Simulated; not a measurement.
SrO:
Space group P6₃/mmc (No. 194); a = b = 4.270 Å, c = 5.144 Å, α = β = 90.00°, γ = 120.00°

```json
[
 {"atom": "Sr", "site": "2d", "symmetry": "-6m2", "x": "0.6667", "y": "0.3333", "z": "0.2500"},
 {"atom": "O", "site": "2c", "symmetry": "-6m2", "x": "0.3333", "y": "0.6667", "z": "0.2500"}
]
```

Relaxed at zero pressure with the unnamed program at the r²SCAN level (PAW).

### Question
The volume is raised by 3 % and shape and atoms relax at that volume. What pressure results, and how do the axes share the change?

### Answer
-2.1 GPa; a 1.1 %, b 1.1 %, c 0.8 %; the energy rises by 4 meV/atom.

### Question
The gap sampled on the k-mesh is 3.03 eV before. And after?

### Answer
2.93 eV.

### Question
Give the new structure.

### Answer

Space group P6₃/mmc (No. 194); a = b = 4.315 Å, c = 5.188 Å, α = β = 90.00°, γ = 120.00°

| atom | site | symmetry | x | y | z |
|---|---|---|---|---|---|
| Sr | 2d | -6m2 | 0.6667 | 0.3333 | 0.2500 |
| O | 2c | -6m2 | 0.3333 | 0.6667 | 0.2500 |

The phase is kept; no other phase was compared at this pressure.

Space group P6_3/mmc. The first step of the workflow began from a Materials Project structure, measured or hypothetical; the Crystallography Open Database copy checked does not list it. It is not the phase usual at ambient conditions (space group No. 225). The cell was relaxed with r²SCAN under the symmetry of its start; phonons on a q-mesh show no instability. Spin–orbit coupling is left out wherever it is not named.

Potentials: the later of the program's two PAW sets.
